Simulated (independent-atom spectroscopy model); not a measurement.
X-ray reflectivity of Al / ZnO / Si

Model calculation of the specular X-ray reflectivity by Parratt recursion with Névot-Croce roughness and Henke factors; no beam divergence or background; θ is the grazing angle of incidence, not 2θ. Photon energy 8047.8 eV; layers from the top.

```
layer  density (g/cm³)  thickness (nm)  roughness of its top (nm)
   Al             2.49             3.7                       0.65
  ZnO              5.2            29.5                       0.42
   Si             2.33       substrate                       0.18
```

```csv
θ (°),log₁₀ R
0.08,0.00
0.11,-0.01
0.14,-0.01
0.17,-0.01
0.2,-0.02
0.23,-0.02
0.26,-0.03
0.29,-0.05
0.32,-0.23
0.35,-1.37
0.38,-0.96
0.41,-2.01
0.44,-1.98
0.47,-1.71
0.5,-2.23
0.53,-3.37
0.56,-2.58
0.59,-2.57
0.62,-2.82
0.65,-2.99
0.68,-3.25
0.71,-3.46
0.74,-3.03
0.77,-2.91
0.8,-3.25
0.83,-5.30
0.86,-3.34
0.89,-2.99
0.92,-3.13
0.95,-3.97
0.98,-3.90
1.01,-3.22
1.04,-3.16
1.07,-3.58
1.1,-4.71
1.13,-3.64
1.16,-3.35
1.19,-3.51
1.22,-4.25
1.25,-4.42
```

The reflectivity stays below one half from 0.35° on. Away from its ends the grid shows 7 minima deeper than 0.02 in log₁₀ R, and log₁₀ R is -4.4 at 1.25°.
